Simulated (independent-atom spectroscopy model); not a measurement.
**Ion backscattering of CsLiZnS₂**

Material: CsLiZnS₂, density 3.752 g/cm³ (from a DFT-relaxed cell). Calculated for a thin film: kinematic factor at the mean atomic weight, Rutherford cross section in the laboratory frame with L'Ecuyer screening, area = atoms × cross section. Energy loss, isotope splitting and nuclear resonances are left out, resolution is ideal, and atoms about as light as the ion give no peak.

Conditions: 2.3 MeV ⁴He ions, scattering angle 150°.

| energy (keV) | assignment | relative intensity | kinematic factor | cross section (b/sr) |
| --- | --- | --- | --- | --- |
| 194 | Li | 0.15 | 0.0844 | 0.00493 |
| 1440 | S | 16.6 | 0.6259 | 0.280 |
| 1830 | Zn | 29.8 | 0.7955 | 1.00 |
| 2055 | Cs | 100.0 | 0.8937 | 3.37 |
